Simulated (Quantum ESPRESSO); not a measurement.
# N$_{2}$ (changed cell): field gradients at the nuclei

```yaml
crystal:
  lattice:
    - [5.81510, 0.00000, 0.00000]
    - [0.00000, 5.81510, 0.00000]
    - [0.00000, 0.00000, 5.81510]
  atoms:
    - { symbol: N, position: [0.06390, 0.06390, 0.06390] }
    - { symbol: N, position: [0.43610, 0.93610, 0.56390] }
    - { symbol: N, position: [0.56390, 0.43610, 0.93610] }
    - { symbol: N, position: [0.93610, 0.56390, 0.43610] }
    - { symbol: N, position: [0.95017, 0.95017, 0.95017] }
    - { symbol: N, position: [0.54983, 0.04983, 0.45017] }
    - { symbol: N, position: [0.45017, 0.54983, 0.04983] }
    - { symbol: N, position: [0.04983, 0.45017, 0.54983] }
```
The cell was made here from a computed Materials Project entry: N5 and its equivalents moved by 0.04 Å along (-0.58, -0.58, -0.58), space group kept. The parent is N2 in P2₁3; whether this form has been observed was not checked. Stability against distortions was not tested.

Convention: |Vzz| is the largest principal value, η_Q = (Vxx − Vyy)/Vzz, |C_Q| = |eQVzz/h|. Cores are frozen. Against all-electron runs on small test molecules, this scheme's |Vzz| missed by under 1 % on N. The structure is static (0 K, no zero-point motion).

Quadrupole moments taken as inputs (sizes, barn, from the tables of PySCF and pymatgen): ¹⁴N 0.0204.

**Question.** What do the calculations give at each independent site (field gradients by PBE PAW (JTH datasets; density from pw.x of a modified build of Quantum ESPRESSO, gradients reconstructed from it by a script), 25 Ha, k-mesh 4×4×4 through Γ)?

**Answer.** 
| site | site symmetry | Vzz (10²¹ V/m²) | η_Q | ∣C_Q∣ (MHz) |
|---|---|---|---|---|
| N1 (atoms 1, 2, 3, 4) | 3 | -10.86 | 0.00 | 5.35 (¹⁴N) |
| N2 (atoms 5, 6, 7, 8) | 3 | -10.87 | 0.00 | 5.36 (¹⁴N) |
